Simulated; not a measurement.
Input:

hypothetical YbSi₂ (fluorite)

```yaml
crystal:
  lattice:
    - [0.00000, 3.21574, 3.21574]
    - [3.21574, 0.00000, 3.21574]
    - [3.21574, 3.21574, 0.00000]
  atoms:
    - { symbol: Yb, position: [0.00000, 0.00000, 0.00000] }
    - { symbol: Si, position: [0.25000, 0.25000, 0.25000] }
    - { symbol: Si, position: [0.75000, 0.75000, 0.75000] }
```

E(V) scan at fixed shape, V₀ the volume above. Symmetry pins the atoms to their sites.

The numbers are results of r2SCAN (plane waves to 500 eV, PAW, scalar-relativistic), not measurements. k mesh 13×13×13 (Γ-centred), Fermi-Dirac smearing 0.05 eV. E stands for the smeared free energy. Stress and pressure are positive under compression. YbSi2 is run without spin polarisation. YbSi2 was placed on the fluorite prototype; in this space group it isn't among the measured cells at hand, so it is a hypothetical phase, unless it forms under other conditions. YbSi2 was relaxed with its symmetry unable to fall. The f-shell state is unchecked: a lower one may exist. The zero of ΔE is the relaxed starting cell.

The scan covers V/V₀ from 0.840 to 1.160 in 9 points.

Problem. What is the fitted pressure derivative B₀′?

Solution. 3.9.

Problem. What bulk modulus B₀ follows from a third-order Birch-Murnaghan fit?

Solution. 53.5 GPa.

(A scan under strain: stresses follow from slopes of the energy per volume, elastic moduli from its curvatures.)
